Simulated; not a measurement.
### Question
Each is relaxed and computed with plane-wave PAW PBEsol. Which is the only metal?
A. MgZn2O3, P-3m1 (Mg on 1a, Zn on 2d, O on 2d, O on 1b)
B. CrSBr, Pmmn (Cr on 2b, S on 2a, Br on 2a)
C. Cr2C, P-3m1 (Cr on 2d, C on 1b)
D. SiC, P6_422 (Si on 3c, C on 3d)

### Answer
C, Cr2C, P-3m1 (Cr on 2d, C on 1b). Cr2C: metal; CrSBr: gap 0.30 eV (direct); SiC: gap 0.77 eV (indirect); MgZn2O3: gap 1.88 eV (direct). Spin orders computed, not proven ground states: CrSBr, Pmmn (Cr on 2b, S on 2a, Br on 2a) ferromagnetic. Typed or built starts, not in the databases checked: SiC, P6_422 (Si on 3c, C on 3d). Not the usual ambient phase: SiC, P6_422 (Si on 3c, C on 3d). Standing as an ambient phase not checked: Cr2C, P-3m1 (Cr on 2d, C on 1b); CrSBr, Pmmn (Cr on 2b, S on 2a, Br on 2a); MgZn2O3, P-3m1 (Mg on 1a, Zn on 2d, O on 2d, O on 1b). Weakly bound layers, chains or molecules computed without a dispersion correction, so cells and soft constants are ill determined: CrSBr, Pmmn (Cr on 2b, S on 2a, Br on 2a). Perhaps ordered models of mixed-site phases: MgZn2O3, P-3m1 (Mg on 1a, Zn on 2d, O on 2d, O on 1b). All cells were relaxed under the symmetry of their starts (and spin orders); stability against distortions was not tested throughout. Rows with no word on spin ran without spin polarisation. Spin–orbit coupling is left out wherever it is not named.

Potentials: the later of the program's two PAW sets.
